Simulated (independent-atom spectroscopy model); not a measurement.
**Photoelectron survey of BaZnSbF**

Material: BaZnSbF, density 5.922 g/cm³ (from a cell in the Crystallography Open Database). Peak areas are calculated for a homogeneous solid (computed cross sections, dipole angular factors, TPP-2M paths, tabulated binding energies of the elements, no chemical shifts). The TPP-2M gap parameter is set to 0, which shortens the paths if the solid is an insulator. Listed are full shells bound by more than 14 eV, with kinetic energy above 150 eV and area above 1 % of the strongest (a doublet is listed only if both partners pass the cuts on binding and kinetic energy, and then whole if its stronger partner passes 1 %); Auger lines and the 2s levels of N, O and F are left out, and shallow levels are bands in real solids.

Conditions: photon energy 1486.7 eV, 45° between source and analyser.

```
binding energy (eV)  assignment  relative intensity
               14.8    Ba 5p3/2                 2.5
               17.0    Ba 5p1/2                 1.3
               30.3       Ba 5s                 1.3
               32.1    Sb 4d5/2                12.2
               33.3    Sb 4d3/2                 8.5
               88.6    Zn 3p3/2                11.5
               89.9    Ba 4d5/2                22.0
               91.4    Zn 3p1/2                 6.0
               92.6    Ba 4d3/2                15.2
               95.6       Sb 4p                17.3
              139.8       Zn 3s                 5.9
              153.2       Sb 4s                 4.7
              178.6    Ba 4p3/2                15.6
              192.0    Ba 4p1/2                 7.6
              253.5       Ba 4s                 5.9
              528.2    Sb 3d5/2                78.5
              537.5    Sb 3d3/2                53.9
              685.4        F 1s                16.7
              766.4    Sb 3p3/2                37.2
              780.5    Ba 3d5/2               100.0
              795.7    Ba 3d3/2                68.3
              812.7    Sb 3p1/2                17.2
              940.0       Sb 3s                 9.9
             1021.8    Zn 2p3/2                53.1
             1044.9    Zn 2p1/2                26.6
             1063.0    Ba 3p3/2                31.8
             1137.0    Ba 3p1/2                13.0
             1196.2       Zn 2s                11.1
             1293.0       Ba 3s                 5.9
```

Question: How do the shares of the listed intensity compare with the atomic fractions?

Answer: Ba: 44.0 % of the intensity, 25.0 % of the atoms; Sb: 36.2 % of the intensity, 25.0 % of the atoms; Zn: 17.3 % of the intensity, 25.0 % of the atoms; F: 2.5 % of the intensity, 25.0 % of the atoms. Subshell cross sections and mean free paths differ from peak to peak.
